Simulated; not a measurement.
AuBr:
```
AuBr
1.0
   -3.57989     3.57989     4.59901
    3.57989    -3.57989     4.59901
    3.57989     3.57989    -4.59901
Au Br
4 4
Cartesian
  0.00000   5.36983   1.14975
  1.78994   3.57989   3.44926
  0.00000   1.78994   1.14975
 -1.78994   3.57989   3.44926
  0.00000   0.00000   2.78590
  3.57989   0.00000   0.48640
  3.57989   0.00000   4.11262
  0.00000   0.00000   6.41212
```

Relaxed with r²SCAN in a plane-wave PAW code. Indices refer to the conventional cell of I4_1/amd, a = 7.1598 Å, b = 7.1598 Å, c = 9.1980 Å, α = 90.00°, β = 90.00°, γ = 90.00°.

Simulate the powder diffraction pattern (Ag Kα, λ = 0.560885 Å; lines above 1 %) up to 2θ = 30°.

Simulated powder pattern, Ag Kα, λ = 0.560885 Å (kinematic, ideal powder, no thermal factors, no anomalous dispersion; the 30 strongest lines at most, above 1 %, up to 2θ = 30°):

| 2θ (°) | d (Å) | I/Imax (%) | hkl |
|---|---|---|---|
| 5.69 | 5.650 | 78 | (101) |
| 8.99 | 3.580 | 16 | (200) |
| 9.45 | 3.404 | 17 | (112) |
| 10.64 | 3.024 | 84 | (211) |
| 11.39 | 2.825 | 100 | (202) |
| 11.42 | 2.818 | 6.4 | (103) |
| 12.72 | 2.531 | 13 | (220) |
| 13.95 | 2.310 | 9.9 | (301) |
| 14.01 | 2.300 | 12 | (004) |
| 14.55 | 2.214 | 60 | (213) |
| 15.87 | 2.031 | 8.8 | (312) |
| 16.61 | 1.941 | 27 | (321) |
| 18.03 | 1.790 | 30 | (400) |
| 18.11 | 1.782 | 19 | (105) |
| 18.92 | 1.706 | 8.9 | (411) |
| 18.97 | 1.702 | 32 | (224) |
| 19.37 | 1.667 | 27 | (323) |
| 21.38 | 1.512 | 38 | (422) |
| 22.19 | 1.457 | 10 | (305) |
| 22.86 | 1.415 | 7.8 | (431)+(501) |
| 22.90 | 1.412 | 13 | (404) |
| 22.96 | 1.409 | 15 | (206) |
| 24.61 | 1.316 | 8.7 | (521) |
| 25.60 | 1.266 | 11 | (440) |
| 25.66 | 1.263 | 13 | (415) |
| 26.58 | 1.220 | 11 | (523) |
| 28.10 | 1.155 | 8.3 | (602) |
| 28.74 | 1.130 | 14 | (435)+(505) |
| 29.34 | 1.107 | 15 | (426) |
| 29.57 | 1.099 | 7.6 | (613) |

The workflow started from an entry of the Crystallography Open Database (COD), which files this formula under 2 space groups. Whether it is the stable phase at ambient conditions was not checked. Symmetry was held in the r²SCAN relaxation; whether a distortion lowers the energy is not shown. Spin–orbit coupling is left out wherever it is not named.

Potentials: the later of the program's two PAW sets.
